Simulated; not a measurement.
Starting cell, CaF$_{2}$ (fluorite):

```
CELL_PARAMETERS angstrom
      0.00000     2.75548     2.75548
      2.75548     0.00000     2.75548
      2.75548     2.75548     0.00000
ATOMIC_POSITIONS crystal
  Ca 0.00000 0.00000 0.00000
  F  0.75000 0.75000 0.75000
  F  0.25000 0.25000 0.25000
```

The atoms are displaced by Q × the pattern below (from a DFPT mode at Γ, largest move 1; Q in Å), at fixed cell. It is one choice among 3 degenerate patterns.

| atom | x | y | z |
|---|---|---|---|
| Ca1 | 0.000 | 0.000 | 0.948 |
| F2 | 0.000 | 0.000 | -1.000 |
| F3 | 0.000 | 0.000 | -1.000 |

All values below come from PBE (plane waves to 420 eV, PAW, scalar-relativistic). k mesh 8×8×8 (Γ-centred), Fermi-Dirac smearing 0.05 eV. E stands for the smeared free energy. CaF2 was relaxed with its symmetry unable to fall. The relaxation of CaF2 began in Pca2_1 and ended in this group. The zero of ΔE is the undisplaced structure.

```csv
Q (Å),ΔE (meV/cell)
-0.180,238.0
-0.150,withheld
-0.120,103.9
-0.090,58.0
-0.060,25.7
-0.030,6.4
0.000,0.0
0.030,6.4
0.060,25.7
0.090,58.0
0.120,103.9
0.150,withheld
0.180,238.0
```

**Question.** Fit an even polynomial form (powers 2, 4) to the given rows and predict ΔE at Q = 0.150.

**Answer.** Least squares on the 11 given rows: ΔE = (7107)·Q² + (7369)·Q⁴, in meV/cell with Q in Å; root-mean-square residual 0.03 meV/cell. At 0.150 the fit gives 163.6 meV/cell; the calculation gives 163.8 meV/cell, so the interpolation is off by -0.2 (-0.1 %). The quadratic term alone would give 159.9 meV/cell.

(For displaced atoms, the force is minus the slope of the energy, and its curvature is a force constant, which sets phonon frequencies.)
